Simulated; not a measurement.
TaF4 and its competing phases

Level of theory: DFT PBE, scalar-relativistic, plane waves, PAW. All cells share a 420 eV cutoff and Γ-centred k meshes spaced about 0.3 Å⁻¹ or finer (0.25 for metals, 2π included). No spin polarisation.

Energies over the elements count from the elements' standard structures at the same level (F₂ as a molecule), with no fitted energy shifts.

Temperature and zero-point effects are left out. No dispersion correction is applied, so the spacing and binding between layers, chains or molecules are poorly described (TaF4 Pbam, TaF5 C2/m). These runs have no spin–orbit coupling, which can matter for Ta.

The competitors are the elements and 2 reference phases of this chemical system (from databases or known types: TaF3, TaF5), relaxed at the same level; other known phases may be missing.

The candidate was reached from: VF4 type (Pbam).

```
Ta F
1.0
     5.60140    0.00000    0.00000
     0.00000   10.79645    0.00000
     0.00000    0.00000    2.85762
Ta F
2 8
Direct
  0.00000 0.00000 0.00000
  0.50000 0.50000 0.00000
  0.77595 0.40141 0.00000
  0.27595 0.09859 0.00000
  0.65557 0.61729 0.50000
  0.84443 0.11729 0.50000
  0.15557 0.88271 0.50000
  0.34443 0.38271 0.50000
  0.72405 0.90141 0.00000
  0.22405 0.59859 0.00000
```

Task: Where does it stand against these competitors?

Result: Not stable. Its formation energy is -2.911 eV/atom. The lowest competing mixture at this composition is this:

| phase | space group | source | share of atoms | ΔE_f (eV/atom) |
| --- | --- | --- | --- | --- |
| Ta | - | element | 0.0400 | -0.0011 |
| TaF5 | C2/m (No. 12) | Materials Project | 0.9600 | -3.235 |

The lowest database cell of Ta (-0.0011) lies slightly below the reference, hence the non-zero entry.

The mixture lies at -3.106 eV/atom, and the candidate lies 195 meV/atom above it. The candidate matches no cell in the subsets of the Crystallography Open Database and the Materials Project at hand. It is metastable at best. Phonons aren't part of this comparison.
